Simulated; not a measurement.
InAgTe2:
Space group I-42d (No. 122); a = b = 6.5201 Å, c = 12.8349 Å, α = β = γ = 90.00°

```tsv
atom	site	symmetry	x	y	z
In	4b	-4..	0.0000	0.0000	0.5000
Te	8d	.2.	0.2469	0.2500	0.1250
Ag	4a	-4..	0.0000	0.0000	0.0000
```
(The calculation used a cell of 8 atoms; values per cell refer to that cell.)

Relaxed with r²SCAN.

Task: Which orbitals make up the states near the band edges in r²SCAN (plane waves, PAW)?

Result: Top 1 eV of the valence band: Te 5p 75 %, Ag 4d 17 %. Bottom 1 eV of the conduction band: Te 5p 39 %, In 5s 32 %, Te 5s 9 %, Ag 5s 7 %, In 5p 7 %. Projections are on Löwdin-orthogonalised atomic valence shells; empty p or d shells of many metals are not among them.

Task: Tabulate the density of states.

Result: States/eV per cell of 8 atoms, in 0.25 eV bins, energy from the valence-band maximum.

```
E (eV)  total  Te 5p  Ag 4d  In 5p
------  -----  -----  -----  -----
-7.85    0.00   0.00   0.00   0.00
-7.60    0.00   0.00   0.00   0.00
-7.35    0.00   0.00   0.00   0.00
-7.10    0.00   0.00   0.00   0.00
-6.85    0.00   0.00   0.00   0.00
-6.60    0.00   0.00   0.00   0.00
-6.35    0.09   0.04   0.00   0.00
-6.10    2.16   0.96   0.07   0.02
-5.85    5.75   2.57   0.26   0.12
-5.60    4.19   1.81   0.54   0.10
-5.35    3.48   1.47   0.53   0.06
-5.10    0.33   0.15   0.02   0.00
-4.85    0.00   0.00   0.00   0.00
-4.60    0.00   0.00   0.00   0.00
-4.35   24.17   6.46  15.93   1.02
-4.10   18.14   4.15  12.89   0.51
-3.85   22.04   3.77  16.96   0.57
-3.60   16.57   1.57  14.03   0.32
-3.35    5.98   1.76   3.21   0.29
-3.10    4.20   1.78   1.49   0.35
-2.85    6.08   3.21   1.33   1.07
-2.60    9.32   5.33   1.76   1.65
-2.35    5.76   3.44   1.02   0.99
-2.10    5.63   3.31   1.20   0.70
-1.85    7.28   4.55   1.46   0.61
-1.60    7.13   4.78   1.29   0.60
-1.35    5.86   4.04   1.04   0.35
-1.10    6.32   4.55   1.07   0.28
-0.85    5.20   3.77   0.90   0.23
-0.60    6.61   5.00   1.11   0.20
-0.35    3.07   2.39   0.50   0.07
-0.10    0.64   0.51   0.10   0.01
0.15     0.00   0.00   0.00   0.00
0.40     0.00   0.00   0.00   0.00
0.65     0.00   0.00   0.00   0.00
0.90     0.04   0.01   0.00   0.00
1.15     0.16   0.06   0.00   0.00
1.40     1.46   0.57   0.02   0.11
1.65     4.13   1.79   0.07   0.28
1.90     4.74   2.18   0.09   0.32
2.15     3.69   1.60   0.06   0.40
2.40     1.91   0.79   0.02   0.28
2.65     1.12   0.12   0.01   0.66
2.90     2.21   0.27   0.01   1.24
3.15     5.74   0.68   0.03   2.89
3.40     5.63   0.76   0.03   2.49
3.65     4.57   0.75   0.02   1.86
3.90     4.45   0.84   0.02   1.62
4.15     5.84   1.16   0.02   2.30
4.40     7.16   1.35   0.03   2.72
4.65     6.25   1.20   0.02   2.11
4.90     6.85   1.30   0.02   2.17
5.15     7.00   1.27   0.02   1.80
5.40     4.79   0.79   0.02   1.09
```

Symmetry was held in the r²SCAN relaxation. The run is not spin-polarised. Scalar-relativistic: spin–orbit coupling is off unless named, which matters more the heavier the elements.

Potentials: the later of the program's two PAW sets.
